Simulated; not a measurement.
ZnInNO in space group P3m1 (No. 156; In on 1b, Zn on 1c, O on 1b, N on 1c) under volume change, PBEsol in a plane-wave PAW code, shape and atoms relaxed at each volume.

```tsv
V (Å³/atom)	E − E(relaxed) (meV/atom)	P (GPa)
12.580	54.8	15.32
12.995	23.0	9.40
13.409	5.4	4.33
13.824	0.0	0.00
14.239	4.9	-3.69
14.654	18.6	-6.82
15.068	39.8	-9.48
```

Task: What does a third-order Birch–Murnaghan fit give for V₀, B₀ and B′?

Result: V₀ = 13.82 Å³/atom, B₀ = 133 GPa, B′ = 4.3.

The start of the workflow was typed in or built on a structure type; neither database checked (COD, Materials Project) lists it. Whether it is the stable phase at ambient conditions was not checked. The PBEsol relaxation kept the symmetry of its start; whether a distortion lowers the energy is not shown.

Potentials: the earlier of the program's two PAW sets. The files were generated under PBE; for other functionals the program regenerates the frozen cores, and for LDA and PBEsol the local potential too.
